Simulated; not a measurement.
An input:

Input:
```yaml
crystal:
  lattice:
    - [0.0, 2.7248230394, 2.7248230394]
    - [2.7248230394, 0.0, 2.7248230394]
    - [2.7248230394, 2.7248230394, 0.0]
  atoms:
    - { symbol: Mg, position: [0.5, 0.5, 0.5] }
    - { symbol: Se, position: [0.0, 0.0, 0.0] }
kpoints:
  mp_grid: { grid: [7, 7, 7] }
hamiltonian:
  xc: hse06
  pseudopotentials: { kind: paw }
scf:
  occupations: { method: gaussian, width: 0.01 }
relax:
  f_tol: 0.01
  max_steps: 60
  cell: { stress_tol: 0.016 }
output: { eigenvalues: true }
```

Task: How many symmetry operations and irreducible k-points will the run report?

Result: 48 operations, 20 of 343 k-points.

Task: With a cutoff of 420 eV, how many plane waves at Γ?

Result: 749.

It took very roughly 3 core-minutes on shared server cores.

Space group Fm-3m (rock salt). The cell was relaxed with HSE06 under the symmetry of its start.

Potentials: the later of the program's two PAW sets.

The program is a plane-wave DFT code.
